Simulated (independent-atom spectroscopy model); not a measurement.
Model calculation of the refractive index n = 1 − δ + i β from Henke atomic scattering factors, independent atoms; the tables cover 30 eV to 30 keV.

The intended calculation: HfTl₂PbS₄, density 7.604 g/cm³, photon energy 524.9 eV.

Q: The run returned δ = 2.294e+00 and β = 1.683e+00. What was wrong with the input?

A: The density was typed in kg/m³, 1000 times too large, and δ and β scale with it. The sound input gives δ = 2.294e-03 and β = 1.683e-03. The typed input was:

```yaml
formula: HfTl2PbS4
density: 7604   # g/cm3
photon_energy: 524.9   # eV
```
